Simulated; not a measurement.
Given:

BaTiO₃:
```
BaTiO3
1.0
    3.97020     0.00000     0.00000
    0.00000     3.97020     0.00000
    0.00000     0.00000     3.97020
Ba Ti O
1 1 3
Direct
  0.50000   0.50000   0.50000
  0.00000   0.00000   0.00000
  0.50000   0.00000   0.00000
  0.00000   0.50000   0.00000
  0.00000   0.00000   0.50000
```

This is the PBEsol-relaxed structure.

### Question
All from the unnamed program at the PBEsol level (PAW), unless another level is named. Predict the electron effective mass with spin–orbit coupling, band 1 of 2 at the edge.

### Answer
1.1 along [100], 0.75 along [110], 0.62 along [111] (mₑ).

### Question
Give the band gap.

### Answer
1.82 eV (indirect).

### Question
Next, the electron effective mass with spin–orbit coupling, band 2 of 2 at the edge?

### Answer
0.39 along [100], 0.46 along [110], 0.52 along [111] (mₑ).

### Question
Next, the smallest direct gap on the standard path?

### Answer
1.89 eV.

### Question
Give the weight of the conduction-edge state by species (Voronoi cells).

### Answer
Ti 79 %, O 18 %, Ba 3 %.

Space group Pm-3m (cubic perovskite). This is a known high-temperature phase of the composition, computed here at zero pressure and temperature. The PBEsol relaxation kept the symmetry of its start; its stability against distortions is not shown here. No spin polarisation was allowed. Spin–orbit coupling is left out wherever it is not named.

Potentials: the earlier of the program's two PAW sets. The files were generated under PBE; for other functionals the program regenerates the frozen cores, and for LDA and PBEsol the local potential too.
